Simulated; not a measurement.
TaC (CsCl type, space group No. 221) at seven volumes, PBEsol in a plane-wave PAW code, scaled uniformly. One row is withheld.

```csv
V (Å³/atom),P (GPa)
9.652,?
9.970,21.99
10.288,10.13
10.606,0.00
10.925,-8.65
11.243,-16.09
11.561,-22.47
```

Question: Fit the shown pressures and predict the withheld one.

Answer: P = (3/2)B₀(x^(7/2) − x^(5/2))[1 + (3/4)(B′ − 4)(x − 1)] with x = (V₀/V)^(2/3). Least squares on the six rows gives V₀ = 10.607 Å³/atom, B₀ = 312 GPa, B′ = 4.18. At V = 9.652, x = 1.0649 and P = 35.87 GPa. The run itself gave 35.82 GPa.

Space group Pm-3m (CsCl type). A made-up cell: these elements were put on the sites of a structure type; neither database checked (COD, Materials Project) lists it. It is not the phase usual at ambient conditions (space group No. 225). The cell was relaxed with PBEsol under the symmetry of its start. At this level the phase is mechanically unstable. No spin polarisation was allowed. Spin–orbit coupling is left out wherever it is not named.

Potentials: the earlier of the program's two PAW sets. The files were generated under PBE; for other functionals the program regenerates the frozen cores, and for LDA and PBEsol the local potential too.
